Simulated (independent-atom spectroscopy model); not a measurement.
**Angle-resolved photoemission from 3.1 nm MgF₂ on GaN**

Model calculation of the angle-resolved photoelectron peak ratio of a uniform film on a substrate, with effective attenuation lengths from TPP-2M inelastic mean free paths (nominal band gaps) corrected for elastic scattering by the single-scattering albedo, Dirac-Hartree-Slater cross sections, magic-angle geometry in the dipole approximation. Angles are from the surface normal. Film MgF₂ (2.96 g/cm³) on GaN (6.15 g/cm³), photon energy 1486.7 eV, peaks Mg 1s (film) and Ga 2p3/2 (substrate).

Attenuation lengths: 0.689 nm for the film peak in the film, 1.14 nm for the substrate peak in the film and 0.707 nm in the substrate.

The ratio is R = R∞·[1 − exp(−d/(L_f cos θ))]/exp(−d/(L_s cos θ)), with L_f and L_s the first two lengths and R∞ = 0.3388 the ratio of the bulk signals, which holds the third.

| emission angle (°) | film/substrate ratio |
| --- | --- |
| 0 | 5.02 |
| 10 | 5.24 |
| 20 | 5.99 |
| 30 | 7.68 |
| 40 | 11.6 |
| 45 | 15.6 |
| 50 | 22.9 |
| 55 | 38.0 |
